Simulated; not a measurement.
AlZr₄S₈ in space group P-3m1 (No. 164; Pearson symbol hP13) at seven volumes, PBE+D3(BJ) (plane waves, PAW), shape and atoms relaxed at each. One row is withheld.

| V (Å³/atom) | P (GPa) |
|---|---|
| 17.721 | 8.21 |
| 18.305 | 5.00 |
| 18.889 | ? |
| 19.473 | 0.00 |
| 20.057 | -1.91 |
| 20.642 | -3.49 |
| 21.226 | -4.76 |

Question: Fit the shown pressures and predict the withheld one.

Answer: Third-order Birch–Murnaghan: P = (3/2)B₀(x^(7/2) − x^(5/2))[1 + (3/4)(B′ − 4)(x − 1)] with x = (V₀/V)^(2/3). Least squares on the six rows gives V₀ = 19.472 Å³/atom, B₀ = 68.85 GPa, B′ = 5.03. At V = 18.889, x = 1.0205 and P = 2.26 GPa. The run itself gave 2.28 GPa.

The cell is a constructed one: a structure type filled with these elements; neither database checked (COD, Materials Project) lists it. Whether it is the stable phase at ambient conditions was not checked. The cell was relaxed with PBE+D3(BJ) under the symmetry of its start; its stability against distortions is not shown here. No spin polarisation was allowed.

Potentials: the later of the program's two PAW sets.
